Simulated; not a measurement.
**ScAgN₂, settings compared**

input.yaml:

```yaml
crystal:
  lattice:
    - [1.647216, 2.853059, 0.0]
    - [-1.647216, 2.853059, 0.0]
    - [0.0, 0.0, 12.62165]
  atoms:
    - { symbol: Ag, position: [0.3333, 0.3334, 0.25] }
    - { symbol: Ag, position: [0.6666, 0.6667, 0.75] }
    - { symbol: Sc, position: [0.0, 0.0, 0.0] }
    - { symbol: Sc, position: [0.0, 0.0, 0.5] }
    - { symbol: "N", position: [0.3333, 0.3334, 0.0818] }
    - { symbol: "N", position: [0.6666, 0.6667, 0.5818] }
    - { symbol: "N", position: [0.3333, 0.3334, 0.4182] }
    - { symbol: "N", position: [0.6667, 0.6667, 0.9182] }
  symmetry: { tolerance: 0.0003 }
kpoints:
  mp_grid: { grid: [6, 6, 2], shift: [0, 0, 0] }
magnetization:
  spin_polarized: false
scf:
  occupations: { method: cold, width: 0.2053 }
hamiltonian:
  pseudopotentials: { kind: paw }
  xc: r2scan
basis:
  ecutwfc: 500
output:
  forces: true
  stress: true
  eigenvalues: true
  write_density: true
  write_potential: true
  elf: true
  volumetric_format: npy
relax:
  max_steps: 40
  cell: {}
```

The command:

```bash
dft run input.yaml --threads 1 --pin off --max-ram 2560MiB --backend cpu --events-out ev --progress --plain --runs-dir out
```

Origin of the cell: a known structure type with other elements, at an estimated volume, so it need not be a known compound.

Output of this run (shortened):

```
Warning: the atoms were moved onto the symmetric positions of the space group found under crystal.symmetry.tolerance 3.0e-4 (fractional; no operation is sought that the atoms, as they stand i […]
Pseudopotentials: kind: paw
Pseudopotential: Ag, paw, valence charge 19, recommended cutoff 500 eV (meta_gga), Ag.paw
Pseudopotential: Sc, paw, valence charge 11, recommended cutoff 500 eV (meta_gga), Sc.paw
Pseudopotential: N, paw, valence charge 5, recommended cutoff 500 eV (meta_gga), N.paw
Functional definition: r2SCAN
  exchange = r2scan_x(k0 = k0, k1 = k1, a1 = a1)
  correlation = r2scan_c
Crystal: 8 atoms, lattice volume = 118.634 Å³
Basis set: ecut = 500 eV, 2951 PW (Γ), exchange–correlation on 100×100×384 points (64 copies of the dense FFT grid, shifted against one another)
Bands: 48, of which v1, the nominal top of the filled ones, is band 40 counted from 1 (39 counted from 0)
[… 12 lines left out …]
Initial density: superposition of atomic densities (neutral atoms: chi_scale 0, normalization atom), corrected by the library's trained network
Functional: x = r2scan, c = r2scan; τ floored in thin density (d = 2e-4 eV/Å³)
SCF iter   1: F=—  HF=-21028.084225 eV  Δρ=1.85e-2  dr2=3.50e-1  dr2_τ=2.76e-1
SCF iter   2: F=—  HF=-21028.174703 eV  S|Δr|=    0.00e0  Δρ=8.76e-3  dr2=6.60e-2  dr2_τ=5.42e-3  defer=26
SCF iter   3: F=—  HF=-21028.167732 eV  S|Δr|=    0.00e0  Δρ=2.60e-3  dr2=2.03e-2  dr2_τ=9.29e-4  defer=26
SCF iter   4: F=—  HF=-21028.165620 eV  S|Δr|=    0.00e0  Δρ=1.16e-3  dr2=3.22e-3  dr2_τ=7.31e-5  defer=26
SCF iter   5: F=—  HF=-21028.165537 eV  S|Δr|=    0.00e0  Δρ=7.44e-4  dr2=1.51e-3  dr2_τ=3.70e-5  defer=26
SCF iter   6: F=—  HF=-21028.165451 eV  S|Δr|=    0.00e0  Δρ=1.67e-4  dr2=4.11e-5  dr2_τ=3.20e-6  defer=26
SCF iter   7: F=—  HF=-21028.165461 eV  S|Δr|=    0.00e0  Δρ=5.87e-5  dr2=2.81e-6  dr2_τ=1.27e-7  defer=26
SCF iter   8: F=—  HF=-21028.165462 eV  S|Δr|=    0.00e0  Δρ=1.51e-5  dr2=3.62e-7  dr2_τ=3.36e-8  defer=26
SCF iter   9: F=-21028.165462 eV  HF=-21028.165462 eV  S|Δr|=    0.00e0  Δρ=3.76e-6  dr2=2.27e-8  dr2_τ=7.99e-10
relax step   1: F+E_penalty+E_count = -21028.165462 eV  Δ(F+E_penalty+E_count) = +0.000e0 eV  max|allowed force component| = 9.591e-1 eV/Å  Δτ_max = 0.0000 Å  P = -4.206 GPa  Ω = 118.634 Å³ […]
relax step   2: F+E_penalty+E_count = -21028.459554 eV  Δ(F+E_penalty+E_count) = -2.941e-1 eV  max|allowed force component| = 5.141e-1 eV/Å  Δτ_max = 0.0088 Å  P = -1.417 GPa  Ω = 116.275 Å³ […]
relax step   3: F+E_penalty+E_count = -21028.499039 eV  Δ(F+E_penalty+E_count) = -3.949e-2 eV  max|allowed force component| = 1.225e-1 eV/Å  Δτ_max = 0.0311 Å  P = +1.071 GPa  Ω = 114.175 Å³ […]
relax step   4: F+E_penalty+E_count = -21028.504905 eV  Δ(F+E_penalty+E_count) = -5.866e-3 eV  max|allowed force component| = 2.486e-2 eV/Å  Δτ_max = 0.0028 Å  P = -0.062 GPa  Ω = 114.944 Å³ […]
relax step   5: F+E_penalty+E_count = -21028.505033 eV  Δ(F+E_penalty+E_count) = -1.283e-4 eV  max|allowed force component| = 3.064e-3 eV/Å  Δτ_max = 0.0017 Å  P = +0.000 GPa  Ω = 114.868 Å³ […]
relax step   6: F+E_penalty+E_count = -21028.503375 eV  Δ(F+E_penalty+E_count) = +1.658e-3 eV  max|allowed force component| = 3.040e-3 eV/Å  Δτ_max = 0.0000 Å  P = -0.003 GPa  Ω = 114.868 Å³  stress off target by 1.75e-2 GPa […]
SCF 6 converged in 7 iterations: F = -21028.503375 eV  dr2 = 2.30e-11
basis re-selected at this cell: Δ(F+E_penalty+E_count) = +1.658e-3 eV, ΔP = -0.003 GPa vs the last step (what re-selecting the basis moved, of the pressure what is left beyond the Pulay corre […]
SCF converged after 7 iterations
Stability not checked: this state was not tested for a lower state beside it, because cold or Methfessel-Paxton smearing, or corrected tetrahedra, fill the levels in a way that the test cannot read (fill_not_monotonic; […]
Free energy (F): -21028.503375 eV
Harris-Foulkes:  -21028.503375 eV  (|F-HF|=1.09e-11)
Internal energy: -21028.471130 eV  (E = F + TS)
E sigma→0 (E₀):  -21028.492627 eV
Entropy (-TS):   -0.032245 eV (-4.031 meV/atom)
Fermi energy:    9.472017 eV
--- Per-component energies (eV) ---
  E_band       = -1054.637055
  E_kinetic    = 2091.090917
  E_local      = -8025.452209  (includes V_loc(G=0)·N_el)
  E_nonlocal   = 501.238452
  E_hartree    = 3305.506524
  E_xc         = -794.004320
  E_vxc        = -1145.887570  (∫ρ·V_xc dr)
  E_paw        = -10280.289760  (= ΣΔE_a)
  E_vpaw       = -1163.437548  (= ΣTr[D̂ρ^β])
  E_aug_tail   = 0.000222  (compensation charges beyond the density's cutoff)
  E_vtau       = 76.797467  (kinetic-family band-sum trace: ∫τ·v_τ [+ j·A + Jᵃ·Aᵃ] dr)
  E_ewald      = -7824.947093
  E_core_change = -1.613864  (= ΣΔE_core)
  E_smearing   = -0.032245  (= −TS)
  Σ components = -21028.503375   (vs F -21028.503375, Δ=0.00e0)
--- Forces (eV/Å), atoms counted from 1 ---
  atom   1  Ag    -0.000000     0.000000     0.000000
  atom   2  Ag    -0.000000    -0.000000     0.000000
  atom   3  Sc     0.000000     0.000000     0.000000
  atom   4  Sc    -0.000000     0.000000    -0.000000
  atom   5  N     -0.000000     0.000000     0.003040
  atom   6  N      0.000000    -0.000000     0.003040
  atom   7  N     -0.000000     0.000000    -0.003040
  atom   8  N      0.000000    -0.000000    -0.003040
  max |Σ_I F_I| component: 2.31e-17 eV/Å
--- Stress (GPa, compression-positive) ---
        0.004280       0.000000       0.000000
        0.000000       0.004280       0.000000
        0.000000       0.000000      -0.017547
  P = ⅓ Tr σ = -0.0030 GPa (-0.030 kbar)
--- Relaxed structure (5 steps of the walk, 5 accepted, 1 SCFs on fresh bases) ---
  F+E_penalty+E_count = -21028.503375 eV   max|allowed force component| = 3.040e-3 eV/Å   (the final SCF, on the basis selected at the relaxed cell)
  cell:  # Å, volume = 114.8676 Å³
    - [1.657843, 2.871468, 0.0]
    - [-1.657843, 2.871468, 0.0]
    - [0.0, 0.0, 12.064808]
  atoms:
    - { symbol: Ag, position: [0.333333, 0.333333, 0.250000] }
    - { symbol: Ag, position: [0.666667, 0.666667, 0.750000] }
    - { symbol: Sc, position: [6.074e-18, -6.938e-18, 0.0] }
    - { symbol: Sc, position: [6.074e-18, -6.938e-18, 0.500000] }
    - { symbol: N, position: [0.333333, 0.333333, 0.084867] }
    - { symbol: N, position: [0.666667, 0.666667, 0.584867] }
    - { symbol: N, position: [0.333333, 0.333333, 0.415133] }
    - { symbol: N, position: [0.666667, 0.666667, 0.915133] }
```

The same input was run again with these changes:

1. `basis.ecutwfc` 500 → "200 eV"; `scf.algorithm` default → direct_min
2. `basis.ecutwfc` 500 → "350 eV"; `scf.convergence.dr2_threshold` default → 1.0e-11
3. `hamiltonian.xc` r2scan → pbesol
4. `basis.ecutwfc` 500 → 30; `scf.max_iter` default → 75

```csv
run,end,SCF iterations,volume (Å³/atom),max force component (eV/Å),moment (μB),ΔE(σ→0) (meV/atom)
base,converged,41,14.36,0.003,–,0
1,relaxation steps ran out,254,–,–,–,–
2,converged,97,14.36,0.000,–,32.15
3,converged,39,14.01,0.009,–,–
4,input refused,0,–,–,–,–
```

Energies are compared only where functional, datasets, charge and starting cell are the same.

Not properties of the system: run 2 (too coarse or loose: `basis.ecutwfc` = "350 eV").

Caveats of the base run: no spin, though holes on the anions or broken bonds may carry moments; the k mesh is coarse if the cell is a metal; the relaxation held the start's symmetry, so the end may be a saddle point; wide smearing.

Run 2: the cutoff lies below the datasets' advice.

The base run ran for 37 s on 1 thread of Intel(R) Xeon(R) 6975P-C (Granite Rapids), with other jobs on the host, peak memory 0.75 GiB, from the program's own first density.
